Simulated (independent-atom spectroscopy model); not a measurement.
Simulated: specular X-ray reflectivity by Parratt recursion with Névot-Croce roughness and Henke factors; no beam divergence or background; θ is the grazing angle of incidence, not 2θ. Photon energy 8047.8 eV (λ = 1.5406 Å).

Q: A film of WS₂ lies on Si (density 2.33 g/cm³, roughness 0.77 nm). What thickness, density and surface roughness give this curve?

(θ (°), log₁₀ R): (0.100, -0.02), (0.150, -0.03), (0.200, -0.05), (0.250, -0.09), (0.300, -0.17), (0.350, -0.37), (0.400, -0.84), (0.450, -1.80), (0.500, -2.07), (0.550, -1.77), (0.600, -1.84), (0.650, -2.17), (0.700, -2.82), (0.750, -3.48), (0.800, -2.99), (0.850, -2.81), (0.900, -2.90), (0.950, -3.20), (1.000, -3.79), (1.050, -4.55), (1.100, -4.00), (1.150, -3.76), (1.200, -3.78), (1.250, -4.02), (1.300, -4.51), (1.350, -5.45), (1.400, -5.13), (1.450, -4.72), (1.500, -4.66), (1.550, -4.82), (1.600, -5.20), (1.650, -5.99), (1.700, -6.53), (1.750, -5.80), (1.800, -5.61), (1.850, -5.68), (1.900, -5.96), (1.950, -6.54), (2.000, -7.98), (2.050, -7.08), (2.100, -6.68), (2.150, -6.64), (2.200, -6.83), (2.250, -7.25), (2.300, -8.14), (2.350, -8.84), (2.400, -7.90), (2.450, -7.72), (2.500, -7.81), (2.550, -8.11)

A: The curve was made with thickness 13.4 nm, density 6.63 g/cm³ and roughness 0.83 nm. In a fit the fringe spacing fixes the thickness, the fringe contrast, and the critical angle where the film's is the higher one, the density, and the decay at high angle the roughness. Three successive clear minima on this grid, from 1.7° to 2.35°, give λ/(2Δsin θ) ≈ 14 nm without a refraction correction.
